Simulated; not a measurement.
Zr:
```
CELL_PARAMETERS angstrom
      4.97143     0.00000     0.00000
     -2.48572     4.30539     0.00000
      0.00000     0.00000     3.11211
ATOMIC_POSITIONS crystal
  Zr 0.00000 0.00000 0.00000
  Zr 0.66667 0.33333 0.50000
  Zr 0.33333 0.66667 0.50000
```

Relaxed with PBEsol. Special points in fractions of this cell's reciprocal vectors: Γ (0.000, 0.000, 0.000); M (0.500, 0.000, 0.000); K (0.333, 0.333, 0.000); A (0.000, 0.000, 0.500); L (0.500, 0.000, 0.500); H (0.333, 0.333, 0.500).

List the band energies nearest the Fermi level at these points for DFT-PBEsol with PAW potentials.

In eV from the Fermi level; about four levels below and three above (degenerate sets whole), none deeper than 8.9 eV; points with the same levels are listed once.

```
k                          below                above
-  -----------------------------  -------------------
Γ  -0.48 -0.48 -0.43 -0.43 -0.17       0.86 1.67 1.67
M        -0.66 -0.63 -0.51 -0.01       0.73 1.11 1.77
K  -3.01 -3.01 -0.51 -0.51 -0.08       0.25 0.72 0.72
A        -2.12 -1.96 -1.96 -1.34  1.24 1.24 1.72 1.72
L        -2.03 -1.56 -0.83 -0.46       0.28 0.95 1.32
H  -1.59 -1.59 -1.14 -1.07 -1.07  0.55 0.55 0.94 0.94
```

Space group P6/mmm. This is a known high-pressure phase of the composition, computed here at zero pressure and temperature. Symmetry was held in the PBEsol relaxation; of distortions, only those at the zone centre were tested. No spin polarisation was allowed. Spin–orbit coupling is left out wherever it is not named.

Potentials: the earlier of the program's two PAW sets. The files were generated under PBE; for other functionals the program regenerates the frozen cores, and for LDA and PBEsol the local potential too.
